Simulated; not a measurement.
Unnamed-code input:

Unnamed-code input:
```yaml
crystal:
  lattice:
    - [0.0, 2.7536699942, 2.7536699942]
    - [2.7536699942, 0.0, 2.7536699942]
    - [2.7536699942, 2.7536699942, 0.0]
  atoms:
    - { symbol: Al, position: [0.0, 0.0, 0.0] }
    - { symbol: P, position: [0.75, 0.75, 0.75] }
kpoints:
  mp_grid: { grid: [9, 9, 9] }
basis: { xc_grid: 2 }
hamiltonian:
  xc: pbe
  pseudopotentials: { kind: paw }
scf:
  occupations: { method: gaussian, width: 0.01 }
relax:
  f_tol: 0.01
  max_steps: 60
  cell: { stress_tol: 0.008 }
output: { eigenvalues: true }
```

Output (shortened):

```
Relaxation: its limit of steps is 60 (relax.max_steps)
Pseudopotentials: kind: paw
Pseudopotential: Al, paw, valence charge 3
Pseudopotential: P, paw, valence charge 5
Functional definition: PBE
Crystal: 2 atoms, lattice volume = 41.760 Å³
Basis set: ecut = 420 eV, 869 PW (Γ), exchange–correlation on 54×54×54 points (8 copies of the dense FFT grid, shifted against one another)
Bands: 8, of which v1, the nominal top of the filled ones, is band 4 counted from 1 (3 counted from 0)
Symmetry: 24 space group operations
Space group: F-43m (ITA 216), of the structure as read, at distance tolerance 3.5e-5 Å
k-points: 35 of 729 (time reversal used)
Initial wavefunctions: pseudopotential atomic-orbital guess
Eigensolver: davidson
Functional: x = pbe(κ = 0.804, μ = 0.2195149727645171), c = pbe(β = 0.06672455060314922)
SCF iter   1: F=—  HF=-1294.444125 eV  |F-HF|=—  |Δ(HF+E_count)|=         —  Δρ=1.36e-3  dr2=1.31e-3  ethr=1.77e-3  ⟨swp⟩=6.3  Hψ=2695  notcnv=0
all-band conjugate gradients solve this SCF's bands
preconditioner: auto → none
SCF iter   2: F=—  HF=-1294.443845 eV  |F-HF|=—  |Δ(HF+E_count)|=   2.80e-4  Δρ=3.99e-4  dr2=5.53e-5  ethr=1.64e-5  ⟨swp⟩=2.9  Hψ=887  notcnv=0
SCF iter   3: F=—  HF=-1294.443898 eV  |F-HF|=—  |Δ(HF+E_count)|=   5.34e-5  Δρ=1.68e-4  dr2=8.41e-6  ethr=6.91e-7  ⟨swp⟩=2.2  Hψ=396  notcnv=0
SCF iter   4: F=—  HF=-1294.443910 eV  |F-HF|=—  |Δ(HF+E_count)|=   1.17e-5  Δρ=1.28e-5  dr2=1.03e-7  ethr=1.05e-7  ⟨swp⟩=2.7  Hψ=450  notcnv=0
iter 5 did not close the SCF: its close was put off for the readings that it lacked (scf_convergence_deferred on its scf_iter line)
SCF iter   5: F=-1294.443910 eV  HF=-1294.443910 eV  |F-HF|=1.03e-8  |Δ(HF+E_count)|=   1.30e-8  Δρ=5.02e-6  dr2=1.57e-8  ethr=1.29e-9  ⟨swp⟩=2.1  Hψ=435  notcnv=0
SCF iter   6: F=-1294.443910 eV  HF=-1294.443910 eV  |F-HF|=1.86e-11  |Δ(HF+E_count)|=   3.80e-9  Δρ=5.99e-7  dr2=1.22e-10  ethr=1.96e-10  ⟨swp⟩=3.5  Hψ=1451  notcnv=0
SCF 1 converged in 6 iterations: F = -1294.443910 eV  dr2 = 1.22e-10
relax step   1: F+E_penalty+E_count = -1294.44391005 eV  Δ(F+E_penalty+E_count) = +0.000e0 eV  max|allowed force component| = 1.758e-16 eV/Å  Δτ_max = 0.0000 Å  P = +0.017 GPa  Ω = 41.760 Å³  (6 SCF iters, dr2 threshold 1.00e-7 eV, accepted)
density extrapolation: transplant  |δρ|_rms = 3.672e-2 e/Å³  SAD shift = 3.490e-5 e/Å³
Crystal: 2 atoms, lattice volume = 41.767 Å³
Initial density: handed on by an earlier stage of this run
Initial wavefunctions: those handed on with the density
iter 1 solved again at ethr=5.70e-10 eV; its pass at ethr=3.10e-3 eV (dr2=4.56e-8 eV) is discarded
SCF iter   1: F=—  HF=-1294.443910 eV  |F-HF|=—  |Δ(HF+E_count)|=         —  Δρ=7.88e-6  dr2=4.60e-8  ethr=5.70e-10  ⟨swp⟩=2.4  Hψ=2644  notcnv=0
preconditioner: auto → none
SCF iter   2: F=—  HF=-1294.443909 eV  |F-HF|=—  |Δ(HF+E_count)|=   1.20e-6  Δρ=3.96e-6  dr2=7.49e-9  ethr=5.70e-10  ⟨swp⟩=2.0  Hψ=420  notcnv=0
SCF iter   3: F=—  HF=-1294.443909 eV  |F-HF|=—  |Δ(HF+E_count)|=   1.38e-9  Δρ=1.44e-6  dr2=1.01e-9  ethr=9.36e-11  ⟨swp⟩=2.0  Hψ=381  notcnv=0
SCF iter   4: F=-1294.443909 eV  HF=-1294.443909 eV  |F-HF|=8.41e-12  |Δ(HF+E_count)|=  1.27e-10  Δρ=2.52e-7  dr2=3.11e-11  ethr=9.18e-12  ⟨swp⟩=5.6  Hψ=1212  notcnv=0
SCF 2 converged in 4 iterations: F = -1294.443909 eV  dr2 = 3.11e-11
relax step   2: F+E_penalty+E_count = -1294.44390927 eV  Δ(F+E_penalty+E_count) = +7.758e-7 eV  max|allowed force component| = 5.435e-17 eV/Å  Δτ_max = 0.0000 Å  P = +0.004 GPa  Ω = 41.767 Å³  energy of the carried Pulay correction = -1.212e-6 eV  (4 SCF iters, dr2 threshold 7.35e-10 eV, accepted)
Crystal: 2 atoms, lattice volume = 41.767 Å³
Initial wavefunctions: pseudopotential atomic-orbital guess (no wavefunctions were taken with the density)
iter 1 solved again at ethr=1.31e-7 eV; its pass at ethr=3.10e-3 eV (dr2=1.05e-5 eV) is discarded
SCF iter   1: F=—  HF=-1294.443911 eV  |F-HF|=—  |Δ(HF+E_count)|=         —  Δρ=2.18e-6  dr2=1.81e-9  ethr=1.31e-7  ⟨swp⟩=3.1  Hψ=3635  notcnv=0
preconditioner: auto → none
SCF iter   2: F=—  HF=-1294.443909 eV  |F-HF|=—  |Δ(HF+E_count)|=   1.28e-6  Δρ=1.33e-6  dr2=9.02e-10  ethr=2.26e-11  ⟨swp⟩=3.8  Hψ=603  notcnv=0
SCF iter   3: F=—  HF=-1294.443909 eV  |F-HF|=—  |Δ(HF+E_count)|=  1.96e-10  Δρ=7.28e-7  dr2=2.20e-10  ethr=1.13e-11  ⟨swp⟩=1.3  Hψ=297  notcnv=0
SCF iter   4: F=—  HF=-1294.443909 eV  |F-HF|=—  |Δ(HF+E_count)|=  2.14e-11  Δρ=4.20e-7  dr2=6.00e-11  ethr=2.74e-12  ⟨swp⟩=1.5  Hψ=319  notcnv=0
SCF iter   5: F=-1294.443909 eV  HF=-1294.443909 eV  |F-HF|=4.55e-13  |Δ(HF+E_count)|=  5.91e-12  Δρ=2.88e-8  dr2=3.99e-13  ethr=1.00e-12  ⟨swp⟩=5.0  Hψ=1589  notcnv=0
SCF 3 converged in 5 iterations: F = -1294.443909 eV  dr2 = 3.99e-13
relax step   3: F+E_penalty+E_count = -1294.44390927 eV  Δ(F+E_penalty+E_count) = -8.640e-12 eV  max|allowed force component| = 5.435e-17 eV/Å  Δτ_max = 0.0000 Å  P = +0.004 GPa  Ω = 41.767 Å³  stress off target by 4.18e-3 GPa  SCF on the basis re-selected at this cell (its energy is not comparable with the rows above)  (5 SCF iters)
basis re-selected at this cell: Δ(F+E_penalty+E_count) = -8.640e-12 eV, ΔP = +0.000 GPa vs the last step
the relaxation is at rest under the 24 symmetry operations that the run kept from its start: a minimum is not shown …
SCF converged after 5 iterations
Stability not checked (too_few_readings)
Free energy (F): -1294.443909 eV
Harris-Foulkes:  -1294.443909 eV  (|F-HF|=4.55e-13)
Internal energy: -1294.443909 eV  (E = F + TS)
E sigma→0 (E₀):  -1294.443909 eV
Fermi energy:    5.649856 eV
--- Per-component energies (eV) ---
  E_band       = 3.344662
  E_kinetic    = 93.108638
  E_local      = -84.123681  (includes V_loc(G=0)·N_el)
  E_nonlocal   = 44.431754
  E_hartree    = 25.460854
  E_xc         = -101.254240
  E_vxc        = -89.691178  (∫ρ·V_xc dr)
  E_paw        = -1036.837026  (= ΣΔE_a)
  E_vpaw       = -11.302576  (= ΣTr[D̂ρ^β])
  E_aug_tail   = 0.000001  (compensation charges beyond the density's cutoff)
  E_ewald      = -235.230210
  E_smearing   =  0.000000  (= −TS)
  E_closure    = 0.000000  (closes the sum)
  Σ components = -1294.443909   (vs F -1294.443909, Δ=0.00e0)
  [band-id]    e_kinetic+e_local+e_nonlocal+2·e_hartree+e_vxc+e_vpaw+e_augmentation_tail = 3.344666   (vs E_band 3.344662, Δ=3.66e-6)
--- Forces (eV/Å), atoms counted from 1 ---
  atom   1  Al     0.00000000     0.00000000     0.00000000
  atom   2  P      0.00000000     0.00000000     0.00000000
  max |Σ_I F_I| component: 4.39e-17 eV/Å
--- Stress (GPa, compression-positive) ---
        0.004184       0.000000       0.000000
        0.000000       0.004184       0.000000
        0.000000       0.000000       0.004184
  P = ⅓ Tr σ = 0.0042 GPa (0.042 kbar)
  The stress holds the Pulay correction. Without it, at fixed plane waves, as pw.x and ABINIT print it: P = -0.0255 GPa
  The stress includes an estimate of the error left by incomplete SCF convergence (largest component  0.0000 GPa; it does not cover the PAW one-centre terms).
--- Band table (eV; the first three rows and the last of 35) ---
  k-point 0: bands = ["-6.5558", "4.7964", "4.7964", "4.7964", "7.8824", "9.3233", "9.3233", "9.3233"]
  k-point 1: bands = ["-6.4234", "3.7866", "4.6800", "4.6800", "8.3431", "9.5492", "9.5492", "9.6456"]
  k-point 2: bands = ["-6.0453", "2.0889", "4.4294", "4.4294", "8.1213", "9.8839", "9.8839", "11.1493"]
  k-point 34: bands = ["-4.3260", "-0.0364", "1.6803", "2.3397", "8.9557", "10.1953", "10.6198", "12.1981"]
  band table: 8 of 8 bands, residual norms ≤ 1.0e-3 eV
--- Relaxed structure (2 steps of the walk, 2 accepted, 1 SCFs on fresh bases) ---
  F+E_penalty+E_count = -1294.44390927 eV   max|allowed force component| = 5.435e-17 eV/Å   (the final SCF, on the basis selected at the relaxed cell)
to start a new deck from the relaxed geometry:
  cell:  # Å, volume = 41.7671 Å³
    - [0.0, 2.7538140382119383, 2.7538140382119383]
    - [2.7538140382119383, 0.0, 2.7538140382119383]
    - [2.7538140382119383, 2.7538140382119383, 0.0]
  atoms:
    - { symbol: Al, position: [0.0, 0.0, 0.0] }
    - { symbol: P, position: [0.75, 0.75, 0.75] }
```

Cost: very roughly 8 core-seconds on shared cores.

Symmetry was held in the PBE relaxation.

Potentials: the later of the program's two PAW sets.

The unnamed code is a plane-wave DFT program.
